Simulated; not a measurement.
K2ZnI4 in space group P2_1/m (No. 11; Pearson symbol mP14) at seven volumes, r²SCAN (plane waves, PAW), shape and atoms relaxed at each. One row is withheld.

| V (Å³/atom) | P (GPa) | gap on the k-mesh (eV) |
|---|---|---|
| 38.253 | 1.23 | 3.66 |
| 39.514 | 0.73 | 3.68 |
| 40.775 | 0.32 | 3.69 |
| 42.036 | 0.00 | 3.70 |
| 43.297 | -0.26 | 3.71 |
| 44.558 | ? | ? |
| 45.819 | -0.62 | 3.72 |

Question: Fit the shown pressures and predict the withheld one.

Answer: P = (3/2)B₀(x^(7/2) − x^(5/2))[1 + (3/4)(B′ − 4)(x − 1)] with x = (V₀/V)^(2/3). Least squares on the six rows gives V₀ = 42.031 Å³/atom, B₀ = 9.6 GPa, B′ = 6.62. At V = 44.558, x = 0.9618 and P = -0.46 GPa. The run itself gave -0.46 GPa.

Question: Do the same for the gap.

Answer: A parabola in y = ln(V/V₀) gives E_g = 3.70 + (0.3)y + (-1)y² eV; with these rounded coefficients, y = 0.0584 gives 3.71 eV. The run gave 3.72 eV.

The workflow started from a Materials Project entry (that database holds measured and hypothetical structures alike); the Crystallography Open Database copy checked does not list it. Its standing as an ambient phase is unchecked. Symmetry was held in the r²SCAN relaxation; its stability against distortions is not shown here. Spin–orbit coupling is left out wherever it is not named.

Potentials: the later of the program's two PAW sets.
